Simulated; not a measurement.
An input:

Input:
```yaml
crystal:
  lattice:
    - [6.5033822753, 0.0, 0.0]
    - [0.0, 3.6341797023, 0.0]
    - [0.0, 0.0, 4.9885741931]
  atoms:
    - { symbol: Ti, position: [0.675928915, 0.25, 0.3715392558] }
    - { symbol: Ti, position: [0.324071085, 0.75, 0.6284607442] }
    - { symbol: Ti, position: [0.824071085, 0.75, 0.8715392558] }
    - { symbol: Ti, position: [0.175928915, 0.25, 0.1284607442] }
    - { symbol: Si, position: [0.5438933768, 0.25, 0.8553263687] }
    - { symbol: Si, position: [0.4561066232, 0.75, 0.1446736313] }
    - { symbol: Si, position: [0.9561066232, 0.75, 0.3553263687] }
    - { symbol: Si, position: [0.0438933768, 0.25, 0.6446736313] }
kpoints:
  mp_grid: { grid: [7, 11, 8] }
hamiltonian:
  xc: r2scan
  pseudopotentials: { kind: paw }
scf:
  occupations: { method: gaussian, width: 0.05 }
relax:
  f_tol: 0.01
  max_steps: 60
  cell: { stress_tol: 0.015 }
output: { eigenvalues: true }
```

Q: How many symmetry operations and irreducible k-points will the run report?

A: 8 operations, 120 of 616 k-points.

Q: With a cutoff of 500 eV, how many plane waves at Γ?

A: 2993.

It took roughly 4 core-minutes on shared server cores.

Space group Pnma. The first step of the workflow began from a Materials Project structure, measured or hypothetical; the Crystallography Open Database copy checked does not list it. COD files the formula under space group No. 25. Whether it is the stable phase at ambient conditions was not checked. The r²SCAN relaxation kept the symmetry of its start; whether a distortion lowers the energy is not shown. The run is not spin-polarised.

Potentials: the later of the program's two PAW sets.

The program is a plane-wave DFT code.
